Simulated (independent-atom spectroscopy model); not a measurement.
Simulated: angle-resolved photoelectron peak ratio of a uniform film on a substrate, with effective attenuation lengths from TPP-2M inelastic mean free paths (nominal band gaps) corrected for elastic scattering by the single-scattering albedo, Dirac-Hartree-Slater cross sections, magic-angle geometry in the dipole approximation. Angles are from the surface normal. Film VO₂ (4.03 g/cm³) on Si (2.33 g/cm³), photon energy 1486.7 eV, peaks V 2p3/2 (film) and Si 2s (substrate).

Attenuation lengths: 1.78 nm for the film peak in the film, 2.34 nm for the substrate peak in the film and 2.75 nm in the substrate.

Question: The model is R = R∞·[1 − exp(−d/(L_f cos θ))]/exp(−d/(L_s cos θ)), with L_f and L_s the lengths of the film and substrate peaks in the film, and R∞ = 2.463 the ratio of the two bulk signals. How thick is the film?

| emission angle (°) | film/substrate ratio |
| --- | --- |
| 0 | 2.66 |
| 10 | 2.72 |
| 20 | 2.89 |
| 30 | 3.21 |
| 40 | 3.80 |
| 45 | 4.25 |
| 50 | 4.88 |
| 55 | 5.81 |

Answer: d = 1.5 nm. At normal emission 1 − exp(−d/L_f) = 0.569 and exp(−d/L_s) = 0.526, which gives R ≈ 2.66.
